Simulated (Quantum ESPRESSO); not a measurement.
Field gradients of SnO2 from a PBE PAW density (pw.x of a modified build of Quantum ESPRESSO, JTH datasets) with the all-electron reconstruction of Petrilli and co-workers. The input of pw.x:

```
&CONTROL
  calculation = 'scf'
  prefix = 'x'
  pseudo_dir = './pseudo'
  outdir = './out'
  tprnfor = .true.
/
&SYSTEM
  ibrav = 0
  nat = 12
  ntyp = 2
  ecutwfc = 45
  ecutrho = 180
  occupations = 'fixed'
  nbnd = 56
/
&ELECTRONS
  conv_thr = 1e-11
/
ATOMIC_SPECIES
Sn 118.710 Sn.GGA_PBE-JTH.UPF
O 15.999 O.GGA_PBE-JTH.UPF
CELL_PARAMETERS angstrom
    4.735150000000     0.000000000000     0.000000000000
    0.000000000000     5.750910000000     0.000000000000
    0.000000000000     0.000000000000     5.247110000000
ATOMIC_POSITIONS crystal
Sn     0.500000000000     0.665450000000     0.750000000000
Sn     0.500000000000     0.334550000000     0.250000000000
Sn     0.000000000000     0.834550000000     0.250000000000
Sn     0.000000000000     0.165450000000     0.750000000000
O      0.730310000000     0.607120000000     0.078600000000
O      0.269690000000     0.392880000000     0.921400000000
O      0.769690000000     0.892880000000     0.578600000000
O      0.230310000000     0.107120000000     0.421400000000
O      0.230310000000     0.892880000000     0.921400000000
O      0.769690000000     0.107120000000     0.078600000000
O      0.269690000000     0.607120000000     0.421400000000
O      0.730310000000     0.392880000000     0.578600000000
K_POINTS automatic
5 4 4 0 0 0
```
The cell comes from the Materials Project (a computed structure). It is SnO2 in Pbcn; whether this form has been observed was not checked. Stability against distortions was not tested.

Vzz is the sum of three terms, each taken along its main axis: the smooth valence density, the ions (nucleus and frozen core) with the augmentation charges of all other spheres, and the all-electron minus smooth density in the atom's own sphere. The split hangs on the datasets.  Cores are frozen. Against all-electron runs on small test molecules, this scheme's |Vzz| missed by −2 to +6 % on O. Sn had no test against all-electron runs. Spin–orbit coupling is left out, a limit on Sn.

```csv
site,smooth valence density,ions and other spheres,own sphere,Vzz (a.u.)
"Sn (atoms 1, 2, 3, 4)",-0.055,0.055,?,?
"O (atoms 5, 6, 7, 8, 9, 10, …)",0.056,-0.322,?,?
```

Some entries are withheld; supply them.


- Sn (atoms 1, 2, 3, 4), own sphere: -0.273
- Sn (atoms 1, 2, 3, 4), Vzz (a.u.): -0.273
- O (atoms 5, 6, 7, 8, 9, 10, …), own sphere: -0.827
- O (atoms 5, 6, 7, 8, 9, 10, …), Vzz (a.u.): -1.093
